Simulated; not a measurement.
Al:
```
CELL_PARAMETERS angstrom
      2.65856     0.00000     0.00000
     -1.32928     2.30238     0.00000
      0.00000     0.00000    26.00000
ATOMIC_POSITIONS crystal
  Al 0.00000 0.00000 0.50000
```
Free-standing layer in the xy plane with vacuum along z and no interaction between images.

Relaxed with r²SCAN+D4.

**Question.** All from r²SCAN+D4 (plane waves, PAW), unless another level is named. Give the electronic character.

**Answer.** metallic.

**Question.** Next, the work function?

**Answer.** 4.43 eV.

Space group P6/mmm (flat triangular-type). The layer was typed in or built on a layer type; whether it exists free-standing was not checked. It is flat by the symmetry kept. Symmetry was held in the r²SCAN+D4 relaxation; whether a distortion lowers the energy is not shown. The pairwise dispersion correction was not fitted to metals.

Potentials: the later of the program's two PAW sets.
